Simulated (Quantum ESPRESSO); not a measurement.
Field gradients of K$_{2}$NaYF$_{6}$ from PBE PAW (JTH datasets; density from pw.x of a modified build of Quantum ESPRESSO, gradients reconstructed from it by a script), 30 Ha, k-mesh 5×5×5 through Γ:

```xyz
10
Lattice="0.0000 4.4137 4.5475 4.4137 0.0000 4.5475 4.4137 4.4137 0.0000" Properties=species:S:1:pos:R:3 pbc="T T T"
K      6.6206     6.6206     6.8212
K      2.2069     2.2069     2.2737
Na     4.4137     4.4137     4.5475
Y      0.0000     0.0000     0.0000
F      2.1607     4.4137     4.5475
F      6.6667     4.4137     4.5475
F      4.4137     2.1607     4.5475
F      4.4137     6.6667     4.5475
F      4.4137     4.4137     2.1829
F      4.4137     4.4137     6.9120
```
The cell was made here from a computed Materials Project entry: strained by +2 % along the cube axis and by -1 % across it, atoms relaxed (PBE without dispersion, pw.x of Quantum ESPRESSO, symmetry kept). The parent is K2NaYF6 in Fm-3m; whether this form has been observed was not checked. Stability against distortions was not tested. The run has no spin polarisation.

Vzz is the sum of three terms, each taken along its main axis: the smooth valence density, the ions (nucleus and frozen core) with the augmentation charges of all other spheres, and the all-electron minus smooth density in the atom's own sphere. The split hangs on the datasets.  Cores are frozen. Against all-electron runs on small test molecules, this scheme's |Vzz| missed by −6 to +4 % (−29 % in KF) on F. Na, Y had no test against all-electron runs.

| site | smooth valence density | ions and other spheres | own sphere | Vzz (a.u.) |
|---|---|---|---|---|
| Na (atom 3) | 0.052 | -0.048 | (withheld) | (withheld) |
| Y (atom 4) | 0.012 | -0.012 | (withheld) | (withheld) |
| F1 (atoms 5, 6, 7, 8) | 0.190 | -0.202 | (withheld) | (withheld) |
| F2 (atoms 9, 10) | -0.355 | 0.375 | (withheld) | (withheld) |

Problem. Complete the blanks.

Solution. 
- Na (atom 3), own sphere: 0.064
- Na (atom 3), Vzz (a.u.): 0.068
- Y (atom 4), own sphere: 0.160
- Y (atom 4), Vzz (a.u.): 0.161
- F1 (atoms 5, 6, 7, 8), own sphere: -0.016
- F1 (atoms 5, 6, 7, 8), Vzz (a.u.): -0.028
- F2 (atoms 9, 10), own sphere: 0.027
- F2 (atoms 9, 10), Vzz (a.u.): 0.047
